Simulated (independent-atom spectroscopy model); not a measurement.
Simulated: angle-resolved photoelectron peak ratio of a uniform film on a substrate, with effective attenuation lengths from TPP-2M inelastic mean free paths (nominal band gaps) corrected for elastic scattering by the single-scattering albedo, Dirac-Hartree-Slater cross sections, magic-angle geometry in the dipole approximation. Angles are from the surface normal. Film AlN (3.01 g/cm³) on GaN (6.15 g/cm³), photon energy 1253.6 eV, peaks Al 2s (film) and Ga 3p3/2 (substrate).

Attenuation lengths: 2.41 nm for the film peak in the film, 2.44 nm for the substrate peak in the film and 1.76 nm in the substrate.

Problem. The model is R = R∞·[1 − exp(−d/(L_f cos θ))]/exp(−d/(L_s cos θ)), with L_f and L_s the lengths of the film and substrate peaks in the film, and R∞ = 0.4871 the ratio of the two bulk signals. How thick is the film?

```csv
emission angle (°),film/substrate ratio
0,0.671
10,0.686
20,0.737
30,0.836
40,1.02
45,1.17
50,1.38
55,1.71
```

Solution. d = 2.1 nm. At normal emission 1 − exp(−d/L_f) = 0.582 and exp(−d/L_s) = 0.423, which gives R ≈ 0.671.
